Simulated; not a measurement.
An input:

Input:
```yaml
crystal:
  lattice:
    - [2.9125951026, 0.0, 0.0]
    - [0.0, 2.9125951026, 0.0]
    - [0.0, 0.0, 2.9125951026]
  atoms:
    - { symbol: Ru, position: [0.0, 0.0, 0.0] }
    - { symbol: Si, position: [0.5, 0.5, 0.5] }
kpoints:
  mp_grid: { grid: [14, 14, 14] }
hamiltonian:
  xc: r2scan
  pseudopotentials: { kind: paw }
scf:
  occupations: { method: gaussian, width: 0.05 }
relax:
  f_tol: 0.002
  max_steps: 60
  cell: { stress_tol: 0.015 }
output: { eigenvalues: true }
```

Problem. How many symmetry operations and irreducible k-points will the run report?

Solution. 48 operations, 120 of 2744 k-points.

Problem. With a cutoff of 500 eV, how many plane waves at Γ?

Solution. 619.

It took around 18 core-seconds (rough) on shared server cores.

Space group Pm-3m (CsCl type). The cell is a constructed one: a structure type filled with these elements; the Crystallography Open Database copy checked does not list it. Its standing as an ambient phase is unchecked. The cell was relaxed with r²SCAN under the symmetry of its start; its stability against distortions is not shown here. No spin polarisation was allowed.

Potentials: the later of the program's two PAW sets.

The program is a plane-wave DFT code.
